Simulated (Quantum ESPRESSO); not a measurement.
```xyz
9
Lattice="0.0000 3.9909 3.9909 3.9909 0.0000 3.9909 3.9909 3.9909 0.0000" Properties=species:S:1:pos:R:3 pbc="T T T"
F      3.9909     6.2823     3.9909
F      3.9909     1.6995     3.9909
F      1.6995     3.9909     3.9909
F      6.2823     3.9909     3.9909
F      3.9909     3.9909     6.2823
F      3.9909     3.9909     1.6995
Si     0.0000     0.0000     0.0000
K      5.9864     5.9864     5.9864
K      1.9955     1.9955     1.9955
```

The geometry is that of Materials Project entry mp-3042, symmetrised and not relaxed again.

**Question.** What does LDA (Quantum ESPRESSO, PseudoDojo norm-conserving, 84 Ry, scalar-relativistic) give for the electronic structure near the Fermi level?

**Answer.** The LDA gap is direct, 7.44 eV at Γ. Another valence extremum on the path lies within 0.02 eV, too close to call.
